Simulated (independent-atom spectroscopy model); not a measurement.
Simulated: angle-resolved photoelectron peak ratio of a uniform film on a substrate, with effective attenuation lengths from TPP-2M inelastic mean free paths (nominal band gaps) corrected for elastic scattering by the single-scattering albedo, Dirac-Hartree-Slater cross sections, magic-angle geometry in the dipole approximation. Angles are from the surface normal. Film WO₃ (7.05 g/cm³) on GaAs (5.32 g/cm³), photon energy 9251.7 eV, peaks W 3p3/2 (film) and As 2s (substrate).

Attenuation lengths: 7.77 nm for the film peak in the film, 8.51 nm for the substrate peak in the film and 11.0 nm in the substrate.

Q: The model is R = R∞·[1 − exp(−d/(L_f cos θ))]/exp(−d/(L_s cos θ)), with L_f and L_s the lengths of the film and substrate peaks in the film, and R∞ = 1.956 the ratio of the two bulk signals. How thick is the film?

```tsv
emission angle (°)	film/substrate ratio
0	1.14
10	1.17
20	1.23
30	1.37
40	1.60
45	1.77
50	2.01
55	2.35
```

A: d = 3.7 nm. At normal emission 1 − exp(−d/L_f) = 0.379 and exp(−d/L_s) = 0.647, which gives R ≈ 1.14.
